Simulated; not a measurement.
Given:

GaN:
```cif
data_GaN
_chemical_formula_sum 'Ga1 N1'
_space_group_name_H-M_alt 'P 1'
_space_group_IT_number 1
_cell_length_a 2.98392
_cell_length_b 2.98392
_cell_length_c 2.98392
_cell_angle_alpha 60.000
_cell_angle_beta 60.000
_cell_angle_gamma 60.000
loop_
_space_group_symop_operation_xyz
  'x, y, z'
loop_
_atom_site_label
_atom_site_type_symbol
_atom_site_fract_x
_atom_site_fract_y
_atom_site_fract_z
_atom_site_occupancy
Ga1 Ga 0.00000 0.00000 0.00000 1
N1 N 0.50000 0.50000 0.50000 1
```

This is the PBEsol-relaxed structure.

### Question
All from DFT-PBEsol with PAW potentials, unless another level is named. Estimate the Debye temperature from the elastic constants.

### Answer
717 K.

### Question
Give the elastic constants (relaxed ions, GPa).

### Answer
C11 = 360, C12 = 169, C44 = 216.

Space group Fm-3m (rock salt). This is a known high-pressure phase of the composition, computed here at zero pressure and temperature. Symmetry was held in the PBEsol relaxation; whether a distortion lowers the energy is not shown.

Potentials: the earlier of the program's two PAW sets. The files were generated under PBE; for other functionals the program regenerates the frozen cores, and for LDA and PBEsol the local potential too.
